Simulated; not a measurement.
Input:

Input:
```yaml
crystal:
  lattice:
    - [0.0, 4.3120672443, 4.3663316517]
    - [2.5224398062, 0.0, 4.3663316517]
    - [2.5224398062, 4.3120672443, 0.0]
  atoms:
    - { symbol: Ti, position: [0.75, 0.75, 0.75] }
    - { symbol: Ti, position: [0.5, 0.5, 0.5] }
    - { symbol: Ge, position: [0.0811806076, 0.4188193924, 0.0811806076] }
    - { symbol: Ge, position: [0.4188193924, 0.0811806076, 0.4188193924] }
    - { symbol: Ge, position: [0.1688193924, 0.8311806076, 0.1688193924] }
    - { symbol: Ge, position: [0.8311806076, 0.1688193924, 0.8311806076] }
kpoints:
  mp_grid: { grid: [11, 11, 11] }
hamiltonian:
  xc: r2scan
  pseudopotentials: { kind: paw }
scf:
  occupations: { method: gaussian, width: 0.05 }
relax:
  f_tol: 0.01
  max_steps: 60
  cell: { stress_tol: 0.015 }
output: { eigenvalues: true }
```

Output (shortened):

```
Pseudopotential: Ti, paw, valence charge 12
Pseudopotential: Ge, paw, valence charge 14
Functional definition: r2SCAN
Crystal: 6 atoms, lattice volume = 94.985 Å³
Basis set: ecut = 500 eV, 2413 PW (Γ), exchange–correlation on 180×160×160 points (64 copies of the dense FFT grid, shifted against one another)
Bands: 48, of which v1, the nominal top of the filled ones, is band 40 counted from 1 (39 counted from 0)
Symmetry: 8 space group operations
Space group: Fddd (ITA 70), of the structure as read, at distance tolerance 4.6e-5 Å
k-points: 216 of 1331
SCF iter   1: F=—  HF=-22222.672365 eV  |F-HF|=—  |Δ(HF+E_count)|=         —  Δρ=1.44e-2  dr2=2.47e-1  dr2_τ=2.79e-2  ethr=1.77e-3  ⟨swp⟩=5.9  Hψ=41238  notcnv=0  defer=52
preconditioner: auto → Kerker (q_TF=auto, 2.651 Å⁻¹)
SCF iter   2: F=—  HF=-22222.753833 eV  |F-HF|=—  |Δ(HF+E_count)|=   8.15e-2  Δρ=3.75e-3  dr2=6.26e-3  dr2_τ=4.18e-3  ethr=3.08e-4  ⟨swp⟩=2.5  Hψ=21776  notcnv=0  defer=398
SCF iter   3: F=—  HF=-22222.757157 eV  |F-HF|=—  |Δ(HF+E_count)|=   3.32e-3  Δρ=2.38e-3  dr2=2.35e-3  dr2_τ=2.13e-4  ethr=7.82e-6  ⟨swp⟩=3.0  Hψ=19508  notcnv=0  defer=398
SCF iter   4: F=—  HF=-22222.759386 eV  |F-HF|=—  |Δ(HF+E_count)|=   2.23e-3  Δρ=2.91e-4  dr2=5.86e-5  dr2_τ=2.66e-6  ethr=2.94e-6  ⟨swp⟩=2.0  Hψ=19508  notcnv=0  defer=398
SCF iter   5: F=—  HF=-22222.759485 eV  |F-HF|=—  |Δ(HF+E_count)|=   9.86e-5  Δρ=1.14e-4  dr2=1.35e-5  dr2_τ=2.57e-7  ethr=7.32e-8  ⟨swp⟩=2.0  Hψ=16910  notcnv=0  defer=398
SCF iter   6: F=—  HF=-22222.759487 eV  |F-HF|=—  |Δ(HF+E_count)|=   2.39e-6  Δρ=4.89e-5  dr2=2.46e-6  dr2_τ=1.21e-7  ethr=1.69e-8  ⟨swp⟩=2.0  Hψ=16903  notcnv=0  defer=398
SCF iter   7: F=—  HF=-22222.759488 eV  |F-HF|=—  |Δ(HF+E_count)|=   9.07e-7  Δρ=1.92e-5  dr2=6.39e-7  dr2_τ=1.63e-8  ethr=3.08e-9  ⟨swp⟩=2.9  Hψ=18133  notcnv=0  defer=398
SCF iter   8: F=—  HF=-22222.759488 eV  |F-HF|=—  |Δ(HF+E_count)|=   6.00e-8  Δρ=8.18e-6  dr2=1.35e-7  dr2_τ=2.21e-9  ethr=7.99e-10  ⟨swp⟩=2.0  Hψ=10914  notcnv=0  defer=398
SCF iter   9: F=-22222.759488 eV  HF=-22222.759488 eV  |F-HF|=2.91e-11  |Δ(HF+E_count)|=   4.81e-9  Δρ=1.04e-6  dr2=9.03e-10  dr2_τ=5.06e-11  ethr=1.25e-10  ⟨swp⟩=8.8  Hψ=35844  notcnv=0
SCF 1 converged in 9 iterations: F = -22222.759488 eV  dr2 = 9.03e-10
relax step   1: F+E_penalty+E_count = -22222.75948815 eV  Δ(F+E_penalty+E_count) = +0.000e0 eV  max|allowed force component| = 5.105e-3 eV/Å  Δτ_max = 0.0000 Å  P = -0.019 GPa  Ω = 94.985 Å³  (9 SCF iters, dr2 threshold 1.00e-7 eV, accepted)
Crystal: 6 atoms, lattice volume = 94.892 Å³
Basis set: ecut = 500 eV, 2397 PW (Γ), exchange–correlation on 180×160×160 points (64 copies of the dense FFT grid, shifted against one another)
iter 1 solved again at ethr=2.05e-7 eV; its pass at ethr=3.10e-3 eV (dr2=1.64e-4 eV) is discarded
SCF iter   1: F=—  HF=-22222.759416 eV  |F-HF|=—  |Δ(HF+E_count)|=         —  Δρ=4.05e-4  dr2=1.64e-4  dr2_τ=2.22e-4  ethr=2.05e-7  ⟨swp⟩=2.0  Hψ=43211  notcnv=0
preconditioner: auto → Kerker (q_TF=auto, 2.652 Å⁻¹)
SCF iter   2: F=—  HF=-22222.759609 eV  |F-HF|=—  |Δ(HF+E_count)|=   1.93e-4  Δρ=1.86e-4  dr2=3.95e-5  dr2_τ=9.13e-7  ethr=2.05e-7  ⟨swp⟩=2.0  Hψ=18420  notcnv=0
SCF iter   3: F=—  HF=-22222.759607 eV  |F-HF|=—  |Δ(HF+E_count)|=   2.13e-6  Δρ=7.91e-5  dr2=8.00e-6  dr2_τ=2.76e-7  ethr=4.94e-8  ⟨swp⟩=2.3  Hψ=14726  notcnv=0
SCF iter   4: F=—  HF=-22222.759606 eV  |F-HF|=—  |Δ(HF+E_count)|=   3.97e-7  Δρ=2.97e-5  dr2=1.07e-6  dr2_τ=4.06e-8  ethr=1.00e-8  ⟨swp⟩=2.0  Hψ=12419  notcnv=0
SCF iter   5: F=-22222.759607 eV  HF=-22222.759607 eV  |F-HF|=7.57e-9  |Δ(HF+E_count)|=   4.76e-8  Δρ=1.02e-5  dr2=5.31e-8  dr2_τ=3.12e-9  ethr=2.10e-10  ⟨swp⟩=2.1  Hψ=34756  notcnv=0
SCF 2 converged in 5 iterations: F = -22222.759607 eV  dr2 = 5.31e-8
relax step   2: F+E_penalty+E_count = -22222.75960652 eV  Δ(F+E_penalty+E_count) = -1.184e-4 eV  max|allowed force component| = 9.697e-3 eV/Å  Δτ_max = 0.0008 Å  P = +0.048 GPa  Ω = 94.892 Å³  energy of the carried Pulay correction = +5.079e-5 eV  (5 SCF …
Crystal: 6 atoms, lattice volume = 94.934 Å³
Basis set: ecut = 500 eV, 2405 PW (Γ), exchange–correlation on 180×160×160 points (64 copies of the dense FFT grid, shifted against one another)
iter 1 solved again at ethr=3.46e-8 eV; its pass at ethr=3.10e-3 eV (dr2=2.77e-5 eV) is discarded
SCF iter   1: F=—  HF=-22222.759663 eV  |F-HF|=—  |Δ(HF+E_count)|=         —  Δρ=1.67e-4  dr2=2.73e-5  dr2_τ=4.09e-5  ethr=3.46e-8  ⟨swp⟩=2.0  Hψ=42531  notcnv=0
preconditioner: auto → Kerker (q_TF=auto, 2.652 Å⁻¹)
SCF iter   2: F=—  HF=-22222.759703 eV  |F-HF|=—  |Δ(HF+E_count)|=   3.99e-5  Δρ=7.41e-5  dr2=5.78e-6  dr2_τ=1.97e-7  ethr=3.41e-8  ⟨swp⟩=2.0  Hψ=18480  notcnv=0
SCF iter   3: F=—  HF=-22222.759702 eV  |F-HF|=—  |Δ(HF+E_count)|=   2.10e-7  Δρ=3.40e-5  dr2=1.48e-6  dr2_τ=5.49e-8  ethr=7.23e-9  ⟨swp⟩=2.1  Hψ=12770  notcnv=0
SCF iter   4: F=-22222.759702 eV  HF=-22222.759702 eV  |F-HF|=1.68e-8  |Δ(HF+E_count)|=   1.03e-7  Δρ=1.14e-5  dr2=1.46e-7  dr2_τ=6.08e-9  ethr=2.25e-10  ⟨swp⟩=3.0  Hψ=32865  notcnv=0
SCF 3 converged in 4 iterations: F = -22222.759702 eV  dr2 = 1.46e-7
relax step   3: F+E_penalty+E_count = -22222.75970234 eV  Δ(F+E_penalty+E_count) = -9.581e-5 eV  max|allowed force component| = 5.140e-3 eV/Å  Δτ_max = 0.0002 Å  P = +0.008 GPa  Ω = 94.934 Å³  energy of the carried Pulay correction = +2.803e-5 eV  (4 SCF …
Crystal: 6 atoms, lattice volume = 94.934 Å³
iter 1 solved again at ethr=2.98e-9 eV; its pass at ethr=3.10e-3 eV (dr2=2.38e-6 eV) is discarded
SCF iter   1: F=—  HF=-22222.759672 eV  |F-HF|=—  |Δ(HF+E_count)|=         —  Δρ=1.87e-5  dr2=1.51e-7  dr2_τ=2.55e-8  ethr=2.98e-9  ⟨swp⟩=3.4  Hψ=68097  notcnv=0
preconditioner: auto → Kerker (q_TF=auto, 2.652 Å⁻¹)
SCF iter   2: F=—  HF=-22222.759673 eV  |F-HF|=—  |Δ(HF+E_count)|=   1.02e-6  Δρ=1.07e-5  dr2=6.76e-8  dr2_τ=9.60e-9  ethr=1.89e-10  ⟨swp⟩=2.0  Hψ=10927  notcnv=0
SCF iter   3: F=—  HF=-22222.759674 eV  |F-HF|=—  |Δ(HF+E_count)|=   3.85e-7  Δρ=4.43e-6  dr2=2.37e-8  dr2_τ=1.59e-9  ethr=8.44e-11  ⟨swp⟩=2.1  Hψ=13302  notcnv=0
SCF iter   4: F=—  HF=-22222.759673 eV  |F-HF|=—  |Δ(HF+E_count)|=   2.42e-8  Δρ=1.98e-6  dr2=2.92e-10  dr2_τ=4.81e-10  ethr=2.96e-11  ⟨swp⟩=2.0  Hψ=18209  notcnv=0
SCF iter   5: F=—  HF=-22222.759674 eV  |F-HF|=—  |Δ(HF+E_count)|=   2.38e-8  Δρ=1.73e-7  dr2=1.79e-11  dr2_τ=8.60e-13  ethr=1.00e-12  ⟨swp⟩=2.3  Hψ=15208  notcnv=0
SCF iter   6: F=-22222.759674 eV  HF=-22222.759674 eV  |F-HF|=2.18e-11  |Δ(HF+E_count)|=  1.82e-11  Δρ=9.12e-8  dr2=4.19e-12  dr2_τ=5.08e-13  ethr=1.00e-12  ⟨swp⟩=5.0  Hψ=38594  notcnv=0
SCF 4 converged in 6 iterations: F = -22222.759674 eV  dr2 = 4.19e-12
relax step   4: F+E_penalty+E_count = -22222.75967352 eV  Δ(F+E_penalty+E_count) = +2.881e-5 eV  max|allowed force component| = 5.126e-3 eV/Å  Δτ_max = 0.0000 Å  P = +0.008 GPa  Ω = 94.934 Å³  stress off target by 1.23e-2 GPa  SCF on the basis re-selected at …
basis re-selected at this cell: Δ(F+E_penalty+E_count) = +2.881e-5 eV, ΔP =  0.000 GPa vs the last step
the relaxation is at rest under the 8 symmetry operations that the run kept from its start: a minimum is not shown …
SCF converged after 6 iterations
Free energy (F): -22222.759674 eV
Harris-Foulkes:  -22222.759674 eV  (|F-HF|=2.18e-11)
Internal energy: -22222.757444 eV  (E = F + TS)
E sigma→0 (E₀):  -22222.758559 eV
Entropy (-TS):   -0.002229 eV (-0.372 meV/atom)
Fermi energy:    13.982475 eV
--- Per-component energies (eV) ---
  E_band       = -650.034791
  E_kinetic    = 996.022999
  E_local      = -9548.088407  (includes V_loc(G=0)·N_el)
  E_nonlocal   = 1693.089443
  E_hartree    = 4188.998068
  E_xc         = -467.367903
  E_vxc        = -545.243547  (∫ρ·V_xc dr)
  E_paw        = -10247.614768  (= ΣΔE_a)
  E_vpaw       = -1657.952484  (= ΣTr[D̂ρ^β])
  E_aug_tail   = 0.000249  (compensation charges beyond the density's cutoff)
  E_vtau       = 34.140869  (kinetic-family band-sum trace: ∫τ·v_τ [+ j·A + Jᵃ·Aᵃ] dr)
  E_ewald      = -8832.947149
  E_core_change = -4.849977  (= ΣΔE_core)
  E_smearing   = -0.002229  (= −TS)
  E_closure    = 0.000000  (closes the sum)
  Σ components = -22222.759674   (vs F -22222.759674, Δ=0.00e0)
  [band-id]    e_kinetic+e_local+e_nonlocal+2·e_hartree+e_vxc+e_vpaw+e_augmentation_tail+e_vtau = -650.034740   (vs E_band -650.034791, Δ=5.12e-5)
--- Forces (eV/Å), atoms counted from 1 ---
  atom   1  Ti     0.00000000     0.00000000     0.00000000
  atom   2  Ti     0.00000000     0.00000000     0.00000000
  atom   3  Ge     0.00000000     0.00512562     0.00000000
  atom   4  Ge     0.00000000    -0.00512562     0.00000000
  atom   5  Ge     0.00000000    -0.00512562     0.00000000
  atom   6  Ge     0.00000000     0.00512562     0.00000000
  max |Σ_I F_I| component: 0.00e0 eV/Å
--- Stress (GPa, compression-positive) ---
        0.012322       0.000000       0.000000
        0.000000       0.004779       0.000000
        0.000000       0.000000       0.007679
  P = ⅓ Tr σ = 0.0083 GPa (0.083 kbar)
--- Band table (eV; the first three rows and the last of 216) ---
  k-point 0: bands = ["-45.2205", "-45.2027", "-20.4983", "-20.4845", "-20.4570", "-20.4446", "-20.4173", "-20.3991", "-11.2436", "-11.2187", "-11.1857", "-11.1664", "-11.1455", "-11.1361", "-11.1314", "-11.1240", "-11.1186", "-11.1125", "-11.0968", …
  k-point 1: bands = ["-45.2203", "-45.2030", "-20.4979", "-20.4848", "-20.4578", "-20.4443", "-20.4172", "-20.3997", "-11.2439", "-11.2211", "-11.1849", "-11.1619", "-11.1534", "-11.1386", "-11.1300", "-11.1239", "-11.1192", "-11.1089", "-11.0980", …
  k-point 2: bands = ["-45.2195", "-45.2037", "-20.4975", "-20.4852", "-20.4600", "-20.4432", "-20.4173", "-20.4011", "-11.2441", "-11.2251", "-11.1855", "-11.1646", "-11.1534", "-11.1478", "-11.1298", "-11.1239", "-11.1171", "-11.1050", "-11.0960", …
  k-point 215: bands = ["-45.2117", "-45.2113", "-20.4870", "-20.4854", "-20.4502", "-20.4467", "-20.4243", "-20.4222", "-11.2409", "-11.2403", "-11.1936", "-11.1917", "-11.1370", "-11.1355", "-11.1201", "-11.1144", "-11.1002", "-11.0978", "-11.0946", …
--- Relaxed structure (3 steps of the walk, 3 accepted, 1 SCFs on fresh bases) ---
  F+E_penalty+E_count = -22222.75967352 eV   max|allowed force component| = 5.126e-3 eV/Å   (the final SCF, on the basis selected at the relaxed cell)
  cell:  # Å, volume = 94.9342 Å³
    - [0.0, 4.311984979182141, 4.370400454268623]
    - [2.5188031243767126, 0.0, 4.370400454268623]
    - [2.5188031243767126, 4.311984979182141, 0.0]
  atoms:
    - { symbol: Ti, position: [0.7499999999999999, 0.7500000000000001, 0.75] }
    - { symbol: Ti, position: [0.5, 0.5, 0.5] }
    - { symbol: Ge, position: [0.08129082630215523, 0.41870917369784477, 0.08129082630215523] }
    - { symbol: Ge, position: [0.41870917369784477, 0.08129082630215523, 0.41870917369784477] }
    - { symbol: Ge, position: [0.16870917369784477, 0.8312908263021552, 0.16870917369784477] }
    - { symbol: Ge, position: [0.8312908263021555, 0.16870917369784455, 0.8312908263021555] }
```

Cost: roughly 7 core-minutes on shared cores.

The first step of the workflow began from a Materials Project structure, measured or hypothetical; the Crystallography Open Database files this formula in space group No. 70, but the cells were not matched. Whether it is the stable phase at ambient conditions was not checked. Symmetry was held in the r²SCAN relaxation; its stability against distortions is not shown here. No spin polarisation was allowed. Scalar-relativistic: spin–orbit coupling is off unless named, which matters more the heavier the elements.

Potentials: the later of the program's two PAW sets.

The program is a plane-wave DFT code.
